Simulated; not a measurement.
GaN:
Space group P6₃mc (No. 186); a = b = 3.1829 Å, c = 5.1854 Å, α = β = 90.00°, γ = 120.00°

| atom | site | symmetry | x | y | z |
|---|---|---|---|---|---|
| Ga | 2b | 3m. | 0.6667 | 0.3333 | 0.4992 |
| N | 2b | 3m. | 0.3333 | 0.6667 | 0.3758 |

Relaxed with PBEsol.

Task: Decompose the optical modes at the zone centre into irreducible representations, and say which are infrared and Raman allowed.

Result: Point group 6mm: Γ_opt = A1 + 2B1 + E1 + 2E2. Infrared: A1, E1. Raman: A1, E1, E2.

Task: Assign frequencies (DFPT, PBEsol (plane waves, PAW); without the LO–TO term).

Result: E2 136, B1 327, A1 521, E1 544, E2 553, B1 677 cm⁻¹.

Subscripts of B labels follow the axes of the standard setting.

Space group P6_3mc (wurtzite). The cell was relaxed with PBEsol under the symmetry of its start; phonons on a q-mesh show no instability.

Potentials: the earlier of the program's two PAW sets. The files were generated under PBE; for other functionals the program regenerates the frozen cores, and for LDA and PBEsol the local potential too.
